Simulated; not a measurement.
InP in space group P6_3mc (No. 186; In on 2b, P on 2b, In on 2a, P on 2a) under volume change, PBEsol (plane waves, PAW), shape and atoms relaxed at each volume.

| V (Å³/atom) | E − E(relaxed) (meV/atom) | P (GPa) | gap on the k-mesh (eV) |
|---|---|---|---|
| 23.097 | 51.0 | 7.81 | 1.10 |
| 23.859 | 21.4 | 4.76 | 0.93 |
| 24.620 | 5.0 | 2.18 | 0.77 |
| 25.382 | 0.0 | 0.00 | 0.60 |
| 26.143 | 4.5 | -1.84 | 0.44 |
| 26.904 | 17.0 | -3.39 | 0.28 |
| 27.666 | 36.4 | -4.70 | 0.14 |

### Question
What does a third-order Birch–Murnaghan fit give for V₀, B₀ and B′?

### Answer
V₀ = 25.38 Å³/atom, B₀ = 66.6 GPa, B′ = 4.6.

### Question
How does the gap respond to pressure near equilibrium?

### Answer
dE_g/d ln V ≈ -5.4 eV, so dE_g/dP = −(dE_g/d ln V)/B₀ ≈ 81 meV/GPa (for the gap sampled on this mesh).

The start of the workflow was typed in or built on a structure type; the Crystallography Open Database copy checked does not list it. It is not the phase usual at ambient conditions (space group No. 216). The cell was relaxed with PBEsol under the symmetry of its start; whether a distortion lowers the energy is not shown. Scalar-relativistic: spin–orbit coupling is off unless named, which matters more the heavier the elements.

Potentials: the earlier of the program's two PAW sets. The files were generated under PBE; for other functionals the program regenerates the frozen cores, and for LDA and PBEsol the local potential too.
